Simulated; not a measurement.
Mo:
```xyz
2
Lattice="4.0670 0.0000 0.0000 -2.0335 3.5221 0.0000 0.0000 0.0000 26.0000" Properties=species:S:1:pos:R:3 pbc="T T F"
Mo     0.0000     2.3481    13.0000
Mo     2.0335     1.1740    13.0000
```
The run is spin-polarised; directions of the spins, atom by atom: ↑ ↓.
Free-standing layer in the xy plane with vacuum along z and no interaction between images.

In-plane strain on the r²SCAN+D4-relaxed layer, atoms relaxed; the unnamed program at the r²SCAN+D4 level (PAW). Strained cells keep their symmetry and size, so buckling under compression is not allowed; words on stability below refer to the unstrained layer.

| strain x / y (%) | ΔE (meV/atom) | tension xx (N/m) | tension yy (N/m) |
|---|---|---|---|
| -2 / -2 | 17.8 | -2.15 | -2.15 |
| -1 / 0 | 1.0 | -0.44 | -0.50 |
| 0 / 0 | 0.0 | 0.00 | 0.00 |
| 1 / 0 | 0.9 | 0.38 | 0.46 |
| 2 / 2 | 14.2 | 1.47 | 1.47 |

Space group P6/mmm (flat honeycomb-type). The layer was typed in or built on a layer type; whether it exists free-standing was not checked. It is flat by the symmetry kept. Symmetry was held in the r²SCAN+D4 relaxation, as lowered by the spin order; under strain along x alone the tension across (yy) exceeds that along x (xx), so C12 > C11 and the flat layer is elastically unstable against in-plane shear. Magnetic state: antiferromagnetic, not a proven ground state; a ferromagnetic start on a slightly smaller cell lost its moments and ended higher in energy than the antiferromagnetic order there. Other orbital occupations within this spin state were not tried.

Potentials: the later of the program's two PAW sets.
